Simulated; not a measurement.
Polymorphs of Mg, each relaxed with PBEsol in a plane-wave PAW code:

A: simple hexagonal (P6/mmm), a = b = 3.0723 Å, c = 3.0566 Å, α = β = 90.00°, γ = 120.00°

B: bcc (W type) (Im-3m), a = 3.556 Å, b = 3.556 Å, c = 3.556 Å, α = 90.00°, β = 90.00°, γ = 90.00°

C: hypothetical cell with 7 atoms (P6/mmm), a = 5.7513 Å, b = 5.7513 Å, c = 5.6823 Å, α = 90.00°, β = 90.00°, γ = 120.00°

D: diamond (Fd-3m), a = b = c = 6.7679 Å, α = β = γ = 90.00°

E: C15 Laves arrangement with Mg on all sites, 6 atoms per primitive cell (Fd-3m), a = 8.242 Å, b = 8.242 Å, c = 8.242 Å, α = 90.00°, β = 90.00°, γ = 90.00°

Question: Order them by energy per atom at 0 K (lowest first) at the level PBEsol.

Answer: B (+0 meV/atom), C (+38 meV/atom), E (+47 meV/atom), A (+207 meV/atom), D (+798 meV/atom)

Built on a structure type that need not be the filed one of that space group: C. Typed or built starts, not in the databases checked: D; E. Not the usual ambient phase: A; B; C; D; E. Unstable at this level: A; B; D. All cells were relaxed under the symmetry of their starts (and spin orders); stability against distortions was not tested throughout.

Energies hold the estimated change up to a 700 eV cutoff; steps of a few meV lie near the error of the meshes.

Potentials: the earlier of the program's two PAW sets. The files were generated under PBE; for other functionals the program regenerates the frozen cores, and for LDA and PBEsol the local potential too.
